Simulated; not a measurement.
PbO (P4/nmm), relaxed with PBE (plane waves, PAW): a = b = 4.056 Å, c = 5.598 Å, α = β = γ = 90.00°.

* **gap (eV)**: 1.80
* **ΔH_f (eV/atom)**: -1.08

Question: The same phase is relaxed and computed with PBE+D3(BJ) in the same code. What are the cell and these values now?

Answer: a = 4.0343 Å, b = 4.0343 Å, c = 4.9952 Å, α = 90.00°, β = 90.00°, γ = 90.00°.

* **gap (eV)**: 1.27
* **ΔH_f (eV/atom)**: -1.08

Relaxed far from the usual cell of the phase: PbO, P4/nmm (Pb on 2c, O on 2a) with PBE. Weakly bound layers, chains or molecules computed without a dispersion correction, so cells and soft constants are ill determined: PbO, P4/nmm (Pb on 2c, O on 2a) with PBE. All cells were relaxed under the symmetry of their starts (and spin orders); stability against distortions was not tested throughout. Spin–orbit coupling is left out wherever it is not named.

Potentials: the later of the program's two PAW sets.

The program is a plane-wave DFT code.

Formation energies count from the lowest solids of the elements computed at the same level, not from gases.
